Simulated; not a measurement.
# Sn₂SeS (Cm) at 2 levels of theory

One geometry, relaxed with PBE; plane waves with PAW potentials, scalar-relativistic. No spin polarisation. Gaps are the least over mesh and band path; pressure is positive in compression.

Space group Cm (No. 8). a = 11.807 Å, b = 4.154 Å, c = 4.436 Å, α = 90.00°, β = 90.00°, γ = 90.00°
| atom | site | symmetry | x | y | z |
| --- | --- | --- | --- | --- | --- |
| Sn | 2a | m | 0.1229 | 0.5000 | 0.0639 |
| Sn | 2a | m | 0.3719 | 0.0000 | 0.5258 |
| Se | 2a | m | 0.3543 | 0.5000 | 0.9572 |
| S | 2a | m | 0.1522 | 0.0000 | 0.4531 |

```tsv
level	cutoff (eV)	k mesh	gap (eV)	pressure (GPa)
PBE	420	8×6×6	0.81	0.0
```

Problem. What comes out on the same cell with r2SCAN?

Solution.
| level | cutoff (eV) | k mesh | gap (eV) | pressure (GPa) |
| --- | --- | --- | --- | --- |
| r2SCAN | 500 | 8×6×6 | 1.00 | -1.2 |

It was reached by relaxing an invented guess, and it needn't be the stable form of this composition. No dispersion correction is applied, so the spacing between layers, chains or molecules is poorly fixed.

Wall-clock times with 4 atoms in the input, where recorded: PBE single point, 2 min; PBE cell relaxation, 3.2 min; r2SCAN single point, 3.5 min. They ran on one thread of Intel Xeon 6975P-C (Granite Rapids). Each time covers all that its run computed. The hosts were shared, and the program was a development build.
